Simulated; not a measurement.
**ZrSe2 (CdI2 type), sliding energy of a bilayer**

A bilayer cut from bulk ZrSe2 (CdI2 type), in the bulk's stacking and in-plane cell, with 15 Å of vacuum. The upper layer (atoms 4 to 6) slides over the lower.

```xyz
6
Lattice="3.7351 0.0000 0.0000 1.8675 3.2347 0.0000 0.0000 0.0000 24.2291" Properties=species:S:1:pos:R:3 pbc="T T T"
Se     3.7351     2.1565     7.4795
Zr     0.0000     0.0000     9.0842
Se     1.8675     1.0782    10.6840
Se     3.7351     2.1565    13.5451
Zr     0.0000     0.0000    15.1449
Se     1.8675     1.0782    16.7496
```

In-plane vectors a = (3.735, 0.000) Å, b = (1.868, 3.235) Å, area 12.08 Å². The shift is s times the vector a + b (length 6.469 Å), so s = 1 restores the start. Atoms relax along the normal only. γ = [E(shift) − E(0)] / area.

These are PBE-D3(BJ) (plane waves to 420 eV, PAW, scalar-relativistic) values and carry that method's errors. k mesh 14×14×1 (Γ-centred), Fermi-Dirac smearing 0.05 eV. E is the zero-smearing estimate. Forces were relaxed to 0.02 eV/Å only, which leaves the soft interlayer gap uncertain by some hundredths of an Å. At this level the bands of ZrSe2 touch or barely overlap; measurements give the solid a gap. ZrSe2 is run without spin polarisation. ZrSe2 was relaxed with its symmetry unable to fall. γ is measured from zero shift.

```
s      γ (mJ/m²)  gap between the layers (Å)
-----  ---------  --------------------------
0.000          0                        2.86
0.083         25                        2.93
0.167         56                        3.06
0.250         65                        3.08
0.333         63                        3.06
0.417         75                        3.11
0.500        107                        3.25
0.583        135                        3.42
0.667        145                        3.46
0.750        134                        3.41
0.833         96                        3.22
0.917         35                        3.00
```

Summary:

- Highest computed γ on the line: 145 mJ/m²
- Position of the highest point: s = 0.667
- Local minima between the ends: s = 0.333
- γ at the local minimum along the line, s = 0.333: 63 mJ/m²
- Steepest slope dγ/d(shift) before the first maximum (spline): 0.69 GPa
- Stacking at the highest point: Se above Se, Se above Zr, Zr above Se
- Stacking at the lowest point: s = 0.000, Se above Se, Zr above Zr
- Rise of the interlayer gap from the lowest to the highest point: 0.6 Å

The 12 points together took around 24 core-minutes (rough).

(The slope of γ gives the shear force per area between the displaced halves; near zero shift its curvature is an elastic stiffness.)
